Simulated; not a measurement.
SnS:
```cif
data_S4Sn4
_chemical_formula_sum 'Sn4 S4'
_space_group_name_H-M_alt 'P 1'
_space_group_IT_number 1
_cell_length_a 11.41056
_cell_length_b 3.95954
_cell_length_c 4.52712
_cell_angle_alpha 90.000
_cell_angle_beta 90.000
_cell_angle_gamma 90.000
loop_
_space_group_symop_operation_xyz
  'x, y, z'
loop_
_atom_site_label
_atom_site_type_symbol
_atom_site_fract_x
_atom_site_fract_y
_atom_site_fract_z
_atom_site_occupancy
Sn1 Sn 0.62256 0.25000 0.36117 1
Sn2 Sn 0.37744 0.75000 0.63883 1
Sn3 Sn 0.87744 0.75000 0.86117 1
Sn4 Sn 0.12256 0.25000 0.13883 1
S1 S 0.34804 0.25000 0.01773 1
S2 S 0.65196 0.75000 0.98227 1
S3 S 0.15196 0.75000 0.51773 1
S4 S 0.84804 0.25000 0.48227 1
```

Relaxed with r²SCAN+D4.

Task: Which orbitals make up the states near the band edges in plane-wave PAW r²SCAN+D4?

Result: Top 1 eV of the valence band: S 3p 52 %, Sn 5s 29 %, Sn 5p 17 %. Bottom 1 eV of the conduction band: Sn 5p 62 %, S 3p 15 %, S 3s 10 %, Sn 5s 8 %. Projections are on Löwdin-orthogonalised atomic valence shells; empty p or d shells of many metals are not among them.

Task: Tabulate the density of states.

Result: States/eV per cell of 8 atoms, in 0.25 eV bins, energy from the valence-band maximum.

| E (eV) | total | S 3p | Sn 5p | Sn 5s |
|---|---|---|---|---|
| -7.85 | 1.70 | 0.56 | 0.10 | 0.98 |
| -7.60 | 4.69 | 1.53 | 0.24 | 2.75 |
| -7.35 | 5.20 | 1.71 | 0.26 | 3.02 |
| -7.10 | 4.98 | 1.68 | 0.25 | 2.83 |
| -6.85 | 4.97 | 1.76 | 0.29 | 2.63 |
| -6.60 | 3.69 | 1.34 | 0.21 | 1.82 |
| -6.35 | 1.97 | 0.70 | 0.10 | 0.94 |
| -6.10 | 1.41 | 0.47 | 0.08 | 0.66 |
| -5.85 | 1.11 | 0.36 | 0.07 | 0.52 |
| -5.60 | 0.97 | 0.29 | 0.08 | 0.45 |
| -5.35 | 0.78 | 0.22 | 0.09 | 0.35 |
| -5.10 | 0.42 | 0.13 | 0.05 | 0.18 |
| -4.85 | 1.34 | 0.72 | 0.45 | 0.11 |
| -4.60 | 3.49 | 2.01 | 1.21 | 0.17 |
| -4.35 | 4.44 | 2.70 | 1.46 | 0.18 |
| -4.10 | 5.07 | 3.19 | 1.57 | 0.20 |
| -3.85 | 5.53 | 3.63 | 1.61 | 0.17 |
| -3.60 | 6.21 | 4.27 | 1.62 | 0.18 |
| -3.35 | 6.67 | 4.70 | 1.61 | 0.20 |
| -3.10 | 5.50 | 3.96 | 1.23 | 0.19 |
| -2.85 | 6.79 | 5.08 | 1.36 | 0.20 |
| -2.60 | 6.60 | 5.17 | 1.12 | 0.14 |
| -2.35 | 8.40 | 6.94 | 1.11 | 0.16 |
| -2.10 | 5.32 | 4.23 | 0.73 | 0.26 |
| -1.85 | 2.86 | 1.60 | 0.71 | 0.48 |
| -1.60 | 3.63 | 1.92 | 0.95 | 0.68 |
| -1.35 | 4.93 | 2.69 | 1.17 | 0.92 |
| -1.10 | 6.21 | 3.43 | 1.42 | 1.17 |
| -0.85 | 4.39 | 2.30 | 0.95 | 1.04 |
| -0.60 | 5.15 | 2.69 | 0.81 | 1.53 |
| -0.35 | 2.94 | 1.57 | 0.37 | 0.94 |
| -0.10 | 0.64 | 0.31 | 0.07 | 0.24 |
| 0.15 | 0.00 | 0.00 | 0.00 | 0.00 |
| 0.40 | 0.00 | 0.00 | 0.00 | 0.00 |
| 0.65 | 0.00 | 0.00 | 0.00 | 0.00 |
| 0.90 | 0.00 | 0.00 | 0.00 | 0.00 |
| 1.15 | 0.00 | 0.00 | 0.00 | 0.00 |
| 1.40 | 0.25 | 0.04 | 0.16 | 0.02 |
| 1.65 | 1.65 | 0.24 | 1.02 | 0.13 |
| 1.90 | 3.18 | 0.45 | 1.98 | 0.27 |
| 2.15 | 4.55 | 0.72 | 2.79 | 0.38 |
| 2.40 | 5.34 | 0.86 | 3.40 | 0.35 |
| 2.65 | 5.10 | 0.89 | 3.27 | 0.26 |
| 2.90 | 5.48 | 0.98 | 3.51 | 0.22 |
| 3.15 | 6.02 | 1.13 | 3.76 | 0.21 |
| 3.40 | 7.67 | 1.54 | 4.96 | 0.23 |
| 3.65 | 6.22 | 1.29 | 4.00 | 0.19 |
| 3.90 | 5.00 | 0.97 | 3.26 | 0.11 |
| 4.15 | 6.30 | 1.12 | 4.09 | 0.09 |
| 4.40 | 6.46 | 1.26 | 4.08 | 0.10 |
| 4.65 | 6.41 | 1.29 | 3.92 | 0.10 |
| 4.90 | 5.17 | 1.06 | 3.09 | 0.08 |
| 5.15 | 4.20 | 0.87 | 2.42 | 0.06 |
| 5.40 | 5.22 | 1.05 | 2.94 | 0.08 |
| 5.65 | 4.26 | 0.90 | 2.43 | 0.07 |
| 5.90 | 3.78 | 0.85 | 2.18 | 0.06 |

Space group Pnma. The cell was relaxed with r²SCAN+D4 under the symmetry of its start; of distortions, only those at the zone centre were tested. Spin–orbit coupling is left out wherever it is not named.

Potentials: the earlier of the program's two PAW sets.
